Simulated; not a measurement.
The relaxed structure here is a generated cell of TaAs: the first start was made by placing the elements on the sites of a structure type, and the end was not matched to a known phase here, so it may be hypothetical. Known forms of TaAs include space group No. 109.

A relaxed structure of TaAs. Space group Pnma (No. 62), AFLOW prototype AB_oP8_62_c_c (B31, as in MnP). The numbers are results of PBE (plane waves to 420 eV, PAW, scalar-relativistic), not measurements.

```cif
data_As4Ta4
_chemical_formula_sum 'Ta4 As4'
_space_group_name_H-M_alt 'Pnma'
_space_group_IT_number 62
_space_group_name_Hall '-P 2ac 2n'
_cell_length_a 6.26969
_cell_length_b 3.49143
_cell_length_c 6.56081
_cell_angle_alpha 90.000
_cell_angle_beta 90.000
_cell_angle_gamma 90.000
loop_
_space_group_symop_operation_xyz
  'x, y, z'
  '-x, -y, -z'
  '-x+1/2, -y, z+1/2'
  'x+1/2, y, -z+1/2'
  'x+1/2, -y+1/2, -z+1/2'
  '-x+1/2, y+1/2, z+1/2'
  '-x, y+1/2, -z'
  'x, -y+1/2, z'
loop_
_atom_site_label
_atom_site_type_symbol
_atom_site_symmetry_multiplicity
_atom_site_Wyckoff_symbol
_atom_site_fract_x
_atom_site_fract_y
_atom_site_fract_z
_atom_site_occupancy
Ta1 Ta 4 c 0.00670 0.25000 0.18322 1
As1 As 4 c 0.19356 0.25000 0.57284 1
```

```json
{
 "volume_per_atom": "17.95 Å³",
 "band_gap": "zero (metallic)",
 "Density of states at the Fermi level": "about 0.37 states/eV/atom (0.05 eV Fermi–Dirac broadening, 8×13×7 k-mesh)",
 "shortest_distances": "As–Ta 2.58 Å; Ta–Ta 2.97 Å; As–As 3.14 Å",
 "k-mesh": "8×13×7"
}
```

Band energies at high-symmetry points (eV from the Fermi level; labels of this space group; no spin-orbit coupling), from −5 eV up to 2.9 eV:

| point | energies |
|---|---|
| Γ | -4.66 -4.35 -4.31 -3.09 -2.97 -2.92 -2.54 -2.02 -1.87 -1.37 -0.67 -0.45 -0.24 0.03 0.04 0.50 0.76 1.55 1.64 1.94 2.03 2.44 2.54 2.84 |
| X | -4.78 -4.78 -3.42 -3.42 -2.79 -2.79 -2.52 -2.52 -1.69 -1.69 -1.48 -1.48 0.04 0.04 0.56 0.56 0.93 0.93 2.44 2.44 2.70 2.70 |
| S | -3.98 -3.98 -3.98 -3.98 -3.12 -3.12 -3.12 -3.12 -1.38 -1.38 -1.38 -1.38 2.02 2.02 2.02 2.02 2.91 2.91 2.91 2.91 |
| Y | -4.93 -4.93 -3.40 -3.40 -2.65 -2.65 -2.65 -2.65 -1.57 -1.57 -0.96 -0.96 0.76 0.76 1.06 1.06 2.68 2.68 |
| Z | -4.43 -4.43 -3.86 -3.86 -2.79 -2.79 -2.25 -2.25 -1.84 -1.84 -1.22 -1.22 -0.34 -0.34 -0.21 -0.21 1.14 1.14 1.86 1.86 2.47 2.47 |
| U | -3.93 -3.93 -2.58 -2.58 -2.10 -2.10 -1.80 -1.80 -1.73 -1.73 0.00 0.00 0.23 0.23 1.41 1.41 1.67 1.67 2.37 2.37 |
| R | -3.41 -3.41 -3.41 -3.41 -3.11 -3.11 -3.11 -3.11 -1.03 -1.03 -1.03 -1.03 1.51 1.51 1.51 1.51 2.67 2.67 2.67 2.67 |
| T | -3.82 -3.82 -3.46 -3.46 -3.08 -3.08 -2.76 -2.76 -1.77 -1.77 -0.86 -0.86 1.08 1.08 1.52 1.52 2.82 2.82 |

No spin polarisation in the result.

The run could not lose the symmetry of its start; a randomly shaken copy of 8 atoms returns to this structure.
